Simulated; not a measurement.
Given:

GeO$_{2}$:
```
CELL_PARAMETERS angstrom
      4.42833     0.00000     0.00000
      0.00000     4.42833     0.00000
      0.00000     0.00000     2.88437
ATOMIC_POSITIONS crystal
  Ge 0.50000 0.50000 0.50000
  Ge 0.00000 0.00000 0.00000
  O  0.69370 0.69370 0.00000
  O  0.30630 0.30630 0.00000
  O  0.80630 0.19370 0.50000
  O  0.19370 0.80630 0.50000
```

This is the PBEsol-relaxed structure.

Problem. All from DFT-PBEsol with PAW potentials, unless another level is named. Predict the Young's modulus.

Solution. 332 GPa.

Problem. Predict the zero-point energy.

Solution. 80.8 meV/atom.

Space group P4_2/mnm (rutile). Symmetry was held in the PBEsol relaxation; phonons on a q-mesh show no instability.

Potentials: the earlier of the program's two PAW sets. The files were generated under PBE; for other functionals the program regenerates the frozen cores, and for LDA and PBEsol the local potential too.
